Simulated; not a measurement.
A starting guess for AlGaAs2:

```xyz
8
Lattice="4.0001 0.0000 0.0000 0.0000 4.0001 0.0000 0.0000 0.0000 11.3140" Properties=species:S:1:pos:R:3 pbc="T T T"
Ga     2.0000     0.0000     9.9017
As     0.0000     0.0000     0.0000
Ga     0.0000     2.0000     1.4123
As     2.0000     2.0000     2.8247
Al     2.0000     0.0000     4.2389
As     0.0000     0.0000     5.6570
Al     0.0000     2.0000     7.0751
As     2.0000     2.0000     8.4893
```

What pressure and largest force component does the unnamed program at the r²SCAN level (PAW) find here?

0.6 GPa and 0.05 eV/Å.

Cell and atoms are relaxed under the start's symmetry. What changes?

The volume grows by 0.8 % and the energy changes by 0 meV/atom; space group P-4m2. Structure at the end of this first relaxation, on a coarse k-mesh:
```xyz
8
Lattice="4.0136 0.0000 0.0000 0.0000 4.0136 0.0000 0.0000 0.0000 11.3247" Properties=species:S:1:pos:R:3 pbc="T T T"
Ga     2.0068     0.0000     9.9122
As     0.0000     0.0000     0.0000
Ga     0.0000     2.0068     1.4125
As     2.0068     2.0068     2.8316
Al     2.0068     0.0000     4.2440
As     0.0000     0.0000     5.6623
Al     0.0000     2.0068     7.0807
As     2.0068     2.0068     8.4931
```

The start of the workflow was typed in or built on a structure type; neither database checked (COD, Materials Project) lists it. Its standing as an ambient phase is unchecked. Symmetry was held in the r²SCAN relaxation; whether a distortion lowers the energy is not shown.

Potentials: the earlier of the program's two PAW sets. The files were generated under PBE; for other functionals the program regenerates the frozen cores, and for LDA and PBEsol the local potential too.
